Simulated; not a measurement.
Screening note. A metal film that reacts with Si consumes substrate; on a shallow junction the depth consumed per thickness of contact matters as much as the driving force.

The yardstick is NiSi. 5 nm of metal is deposited and fully reacted. All products have no gap at this level.

Computed with a plane-wave PAW program. volume per atom: r²SCAN, relaxed cell; metal volume, Si volume: r²SCAN, the element in its room-temperature structure; ΔH_f: r²SCAN, 0 K, against the elements in the same set-up, no fitted corrections.

Runs started from generated or typed cells of the structure named: TiSi2; NiSi. Whether these are the forms stable at ambient conditions was not checked: LaSi2 (I4₁/amd, tI12). No claim is made that these are known or stable phases: V5Si3 (P6₃/mcm, hP16). Over 15 meV/atom above the lowest phase of their formula at hand: TiSi2 (24 meV/atom, r²SCAN), V5Si3 (P6₃/mcm, hP16) (45 meV/atom, r²SCAN). Magnetic states: V5Si3 (P6₃/mcm, hP16) ferrimagnetic, the lowest of the collinear orders tried. Functionals of the SCAN family are commonly reported to give itinerant 3d magnets too large moments and volumes. Run without spin polarisation: NiSi. Spin–orbit coupling is left out unless named. No other phase of the formula is at hand at the same level beside LaSi2 (I4₁/amd, tI12). ΔH_f counts from the lowest computed solid of each element: La (P6_3/mmc), Ni (Fm-3m, ferromagnetic), Si (Fd-3m), Ti (P6/mmm), V (Im-3m).

Model: Si consumed = metal thickness × y × V(Si)/V(metal); product = metal thickness × (1 + y) × V/V(metal); ratio = consumed/product; volume change = product/(metal + consumed) − 1.

| crystal | Si atoms per metal atom | V (Å³/atom) | V of the metal (Å³/atom) | V of Si (Å³/atom) | ΔH_f (eV/atom) | Si consumed (nm) | product thickness (nm) | consumed per nm of product | volume change (%) |
|---|---|---|---|---|---|---|---|---|---|
| TiSi2 (Fddd) | 2.000 | 13.96 | 17.31 | 20.17 | −0.523 | 11.65 | 12.10 | 0.96 | −27 |
| LaSi2 (I4₁/amd, tI12) | 2.000 | 21.85 | 37.24 | 20.17 | −0.706 | 5.42 | 8.80 | 0.62 | −16 |
| V5Si3 (P6₃/mcm, hP16) | 0.600 | 13.12 | 13.26 | 20.17 | −0.578 | 4.56 | 7.92 | 0.32 | −17 |
| NiSi (Pnma), reference | 1.000 | 11.90 | 10.52 | 20.17 | −0.477 | 9.59 | 11.31 | 0.85 | −22 |

Task: Check the column «consumed per nm of product» against the rules: one row is wrong. Find and correct it.

Result: The row of V5Si3 (P6₃/mcm, hP16) shows 0.32. From its own inputs, Si consumed per nm of product: 4.56/7.92 = 0.58. The other rows agree with the rules.

With the correction: By Si consumed per nm of product (lowest first): V5Si3 (P6₃/mcm, hP16) (0.58 ± 0.018), LaSi2 (I4₁/amd, tI12) (0.62 ± 0.020), NiSi (0.85 ± 0.027), TiSi2 (0.96 ± 0.030). The ± follows from allowances picked for this note (volume per atom 1 %, 3 % for the model), carried to first order and added in quadrature; ≈ joins neighbours closer than their two ± added in quadrature. On this figure 2 of 3 candidates do clearly better than the reference.

Which phase forms first is kinetic; barrier heights, resistivities and agglomeration are not treated. Phases over 50 meV/atom above the lowest one at hand were not drawn (by r²SCAN where it compared them, else by the largest value; a layered or molecular lowest phase counts only with a dispersion term); other phases could lie lower still. Rows were sampled with a lean to familiar crystals, related or not, whatever their agreement with measurement; tables with many equal figures were not kept. Limits of the draw: ΔH_f under −0.03 eV/atom; for ΔH_f, runs without a dispersion term, no Mn, and elements whose lowest cell is their usual one. As a rule kept out of such tables: 4f compounds, open-shell compounds run without a Hubbard term, cells found unstable in the tests at hand, cells close to a higher symmetry, and runs set to a pressure or over 12 % in volume from the crystal's fullest run.
